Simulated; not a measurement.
How much do the gradients of LaAl3As2H6O14 depend on the method?

Cell: a structure deposited in the COD, ions relaxed with PBE at fixed cell.

```cif
data_LaAl3As2H6O14
_symmetry_space_group_name_H-M 'R-3m:H'
_symmetry_Int_Tables_number 166
_cell_length_a 7.0316
_cell_length_b 7.0316
_cell_length_c 16.5151
_cell_angle_alpha 90.000
_cell_angle_beta 90.000
_cell_angle_gamma 120.000
loop_
_atom_site_label
_atom_site_type_symbol
_atom_site_symmetry_multiplicity
_atom_site_Wyckoff_symbol
_atom_site_fract_x
_atom_site_fract_y
_atom_site_fract_z
La La 3 a 0.0000 0.0000 0.0000
Al Al 9 d 0.8333 0.6667 0.1667
H H 18 h 0.8684 0.1316 0.4511
As As 6 c 0.0000 0.0000 0.3165
O13 O 6 c 0.0000 0.0000 0.5818
O15 O 18 h 0.8693 0.1307 0.2795
O21 O 18 h 0.7904 0.2096 0.4705
```

One atom of each set is listed; the run and its k-mesh use a cell of 26 atoms with edges of 6.84, 6.84, 6.84 Å.

First run. Level of theory: DFT, PBE, plane waves and PAW, scalar-relativistic, 420 eV cutoff, Γ-centred 4×4×4 k-points, Fermi–Dirac smearing 0.02 eV.

| site | V_zz (10²¹ V/m²) | η |
| --- | --- | --- |
| La | 0.17 | 0.00 |
| Al | 0.95 | 0.10 |
| H | 2.77 | 0.06 |
| As | -4.14 | 0.00 |
| O13 | 13.01 | 0.00 |
| O15 | 12.73 | 0.47 |
| O21 | 8.92 | 0.69 |

Second run. The same atoms and settings, except that the functional is r2SCAN and the cutoff is 500 eV.

Question: What does the second run give?

Answer: 

```json
{"site": "La", "V_zz": "0.30", "η": "0.00", "change of V_zz": "+0.13"}
{"site": "Al", "V_zz": "0.93", "η": "0.13", "change of V_zz": "-0.02"}
{"site": "H", "V_zz": "2.68", "η": "0.07", "change of V_zz": "-0.09"}
{"site": "As", "V_zz": "-4.57", "η": "0.00", "change of V_zz": "-0.43"}
{"site": "O13", "V_zz": "13.26", "η": "0.00", "change of V_zz": "+0.25"}
{"site": "O15", "V_zz": "12.89", "η": "0.45", "change of V_zz": "+0.16"}
{"site": "O21", "V_zz": "9.38", "η": "0.64", "change of V_zz": "+0.46"}
```

The largest change of V_zz is on O21, from 8.92 to 9.38. In per cent, |V_zz| changes by -2 on Al, -3 on H, +11 on As, +1 to +5 on O (all sites that start above 0.5).

Without spin–orbit coupling (the program notes it for La) the gradients can shift by some per cent, and by up to a factor of two, as the program warns. The entry's hydrogen positions were far off; the other atoms hardly move on relaxation.
For the first run: At this cell the PBE pressure is 5 GPa, so with PBE the cell would grow if it were relaxed.
For the second run: The largest force is 0.7 eV/Å, so the atoms aren't at the calculated equilibrium and relaxing them would move these values. With these PAW files V_zz is typically within 2 to 3 % of all-electron values, but misses above 10 % occur on Al.

Of two timed runs behind this (inputs of 26 atoms), the shorter took 61 s of wall time and the longer 1.8 min, on one thread of Arm Neoverse V2. Launch command: `dft run input.yaml --threads 1 --pin off --max-ram 2560MiB --backend cpu --events-out ev --progress --plain --runs-dir out`. The hosts were shared, and the program was a development build.
